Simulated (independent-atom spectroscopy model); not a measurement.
Simulated without chemical shifts from Dirac-Slater cross sections, dipole angular factors and TPP-2M paths; analyser transmission is flat. The TPP-2M gap parameter is set to 0, which shortens the paths if the solid is an insulator. Listed are full shells bound by more than 14 eV, with kinetic energy above 150 eV and area above 1 % of the strongest (a doublet is listed only if both partners pass the cuts on binding and kinetic energy, and then whole if its stronger partner passes 1 %); Auger lines and the 2s levels of N, O and F are left out, and shallow levels are bands in real solids. Conditions: photon energy 1253.6 eV, 90° between source and analyser; density 5.873 g/cm³.

Problem. Which composition gives this spectrum?

```tsv
binding energy (eV)	relative intensity
17.0	3.9
19.8	1.9
29.2	8.0
29.8	5.5
37.8	2.1
72.6	4.8
109.0	56.0
117.8	6.7
120.8	19.7
124.9	10.1
180.1	9.6
206.5	21.6
223.2	10.0
291.0	8.7
883.8	100.0
902.4	65.5
```

In this model the signal per atom, relative to the largest, is 1.00 for the peak at 883.8, 0.197 for the peak at 120.8, 0.0670 for the peak at 117.8.

A. CeAlGe
B. CeAl₂Ge₂
C. Ce₂AlGe₆
D. Ce₂Al₃Ge₄

Solution. A. Assignments: 17.0 Ce 5p3/2, 19.8 Ce 5p1/2, 29.2 Ge 3d5/2, 29.8 Ge 3d3/2, 37.8 Ce 5s, 72.6 Al 2p, 109.0 Ce 4d, 117.8 Al 2s, 120.8 Ge 3p3/2, 124.9 Ge 3p1/2, 180.1 Ge 3s, 206.5 Ce 4p3/2, 223.2 Ce 4p1/2, 291.0 Ce 4s, 883.8 Ce 3d5/2, 902.4 Ce 3d3/2. Intensity over signal per atom gives Ce 100.0/1.00 ≈ 100, Ge 19.7/0.197 ≈ 100, Al 6.7/0.0670 ≈ 100, in the ratio 1 : 1 : 1.
